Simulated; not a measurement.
A: InSb (space group Cmcm), a = 6.0093 Å, b = 6.2454 Å, c = 17.3088 Å, α = 90.00°, β = 90.00°, γ = 90.00°
B: Ag₅(PbO₃)₂ (space group P-31m), a = b = 5.9148 Å, c = 6.4264 Å, α = β = 90.00°, γ = 120.00°
C: hypothetical CoSi2 (space group P6/mmm), a = b = 4.119 Å, c = 2.477 Å, α = β = 90.00°, γ = 120.00°
D: TiO2 (anatase), a = 3.770 Å, b = 3.770 Å, c = 9.552 Å, α = 90.00°, β = 90.00°, γ = 90.00°
E: hypothetical BeS (space group P4/nmm), a = b = 3.452 Å, c = 5.621 Å, α = β = γ = 90.00°

Scan: energy against volume (even scaling of the relaxed cell, with the atoms relaxed again at each volume, symmetry kept). All come from one method, each on a k mesh of its own. Ag5(PbO3)2 is run without spin polarisation and with no Hubbard U. All were relaxed with their symmetry unable to fall. BeS was placed on a prototype in Pnma and relaxed into P4/nmm; in this space group it isn't among the measured cells at hand, so it is a hypothetical phase, unless it forms under other conditions; the measured ambient cells at hand have space group No. 216. CoSi2 is run without spin polarisation. CoSi2 was placed on the given prototype; in this space group it isn't among the measured cells at hand, so it is a hypothetical phase, unless it forms under other conditions; the measured ambient cells at hand have space group No. 225. Spin-orbit coupling is left out. The relaxation of BeS began in Pnma and ended in this group. The relaxation of TiO2 began in C2/c and ended in this group. This structure of InSb comes from the Materials Project and wasn't matched to a measured cell, so whether it has been observed is unchecked; the measured ambient cells at hand have space group No. 216. TiO2 is run without spin polarisation.

### Question
Rank these by bulk modulus at fixed cell shape (fitted) (highest first), as PBEsol (plane waves to 420 eV, PAW, scalar-relativistic) gives it.

### Answer
D (202 GPa), C (162 GPa), B (112 GPa), A (48.5 GPa), E (33.6 GPa)

(A scan under strain: stresses follow from slopes of the energy per volume, elastic moduli from its curvatures.)
